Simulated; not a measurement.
A generator proposed this cell of B₂O₃.

```xyz
5
Lattice="4.1457 0.0000 0.0000 -2.0728 3.5903 0.0000 0.0000 0.0000 2.3456" Properties=species:S:1:pos:R:3 pbc="T T T"
B     2.0728    1.1968    0.0000
B     0.0000    2.3935    0.0000
O     1.3819    2.3935    1.1728
O     1.3819    0.0000    1.1728
O    -0.6909    1.1968    1.1728
```

Computed with an electronic-structure code, DFT PBE, scalar-relativistic, plane waves, PAW. Plane waves to 420 eV, a k mesh through Γ of 6×6×8 on the computed 5-atom cell and Gaussian smearing (0.10 eV); no spin polarisation.

Energies over the elements count from the elements' standard structures at the same level (O₂ as a molecule), with no fitted energy shifts.

Q: What does a single point on this coarse mesh give?

A: The pressure is -17.9 GPa (the mean over three directions, positive in compression), the largest force is 2.96 eV/Å, and the energy is −0.15 eV/atom against the elements. The shortest distance is 1.81 Å.

Q: Is it a good guess?

A: A rough one: relaxing gains about 0.31 eV/atom in 15 ionic steps and ends at −0.460 eV/atom on the finer mesh. The symmetry stays P-62m (No. 189). The volume per atom grows by 5.2 %, from 7.0 to 7.3 Å³. The shortest distance goes from 1.81 Å (B–O) to 1.72 Å (B–O). The ratio c/a of the conventional cell changes by a factor of 0.89. Conventional cell: a = 4.381 Å, c = 2.210 Å. B is surrounded by 6 O at 1.72 Å; O has 4 B at 1.72 Å.

The last run used a 12×12×16 mesh (in the run's order of axes) for its 5-atom cell and Gaussian smearing of 0.01 eV. The relaxation can't lower the symmetry of the start, and the grade says only how near the guess is to its own end. Symmetry constrained the relaxation, so the result can be a saddle point. Another cell of B2O3 relaxed alike, in Pnnm, lies 1.83 eV/atom lower, so this cell isn't the stable form at this level.

Wall times, where recorded: PBE single point (5 atoms), 3.1 s; PBE cell relaxation (3 runs, 5 to 10 atoms), 20 s to 4 min each. They ran on one thread of Intel Xeon at 2.7 GHz. Launch command: `dft run input.yaml --threads 1 --pin off --max-ram 2560MiB --backend cpu --events-out ev --progress --plain --runs-dir out`. The times give a sense of scale, and aren't a controlled comparison. The hosts were shared, and the program was a development build.
